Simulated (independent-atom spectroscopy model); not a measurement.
Photoelectron survey of Zr₃Sn

Material: Zr₃Sn, density 7.302 g/cm³ (from a cell in the Crystallography Open Database). Peak areas are calculated for a homogeneous solid (computed cross sections, dipole angular factors, TPP-2M paths, tabulated binding energies of the elements, no chemical shifts). The TPP-2M gap parameter is set to 0, which shortens the paths if the solid is an insulator. At this photon energy non-dipole terms are ignored and TPP-2M is extrapolated. Listed are full shells bound by more than 14 eV, with kinetic energy above 150 eV and area above 1 % of the strongest (a doublet is listed only if both partners pass the cuts on binding and kinetic energy, and then whole if its stronger partner passes 1 %); Auger lines and the 2s levels of N, O and F are left out, and shallow levels are bands in real solids.

Conditions: photon energy 9251.7 eV, 60° between source and analyser.

Peaks as binding energy (eV) (assignment, relative intensity): 27.1 (Zr 4p3/2, 2.4), 28.5 (Zr 4p1/2, 1.4), 50.6 (Zr 4s, 3.7), 83.6 (Sn 4p, 4.9), 137.1 (Sn 4s, 3.1), 178.8 (Zr 3d5/2, 2.0), 181.1 (Zr 3d3/2, 1.4), 329.8 (Zr 3p3/2, 17.5), 343.5 (Zr 3p1/2, 9.9), 430.3 (Zr 3s, 21.9), 484.9 (Sn 3d5/2, 3.6), 493.2 (Sn 3d3/2, 2.7), 714.6 (Sn 3p3/2, 16.5), 756.5 (Sn 3p1/2, 9.5), 884.7 (Sn 3s, 13.9), 2223.0 (Zr 2p3/2, 95.7), 2307.0 (Zr 2p1/2, 53.7), 2532.0 (Zr 2s, 100.0), 3929.0 (Sn 2p3/2, 70.6), 4156.0 (Sn 2p1/2, 39.7), 4465.0 (Sn 2s, 43.3).
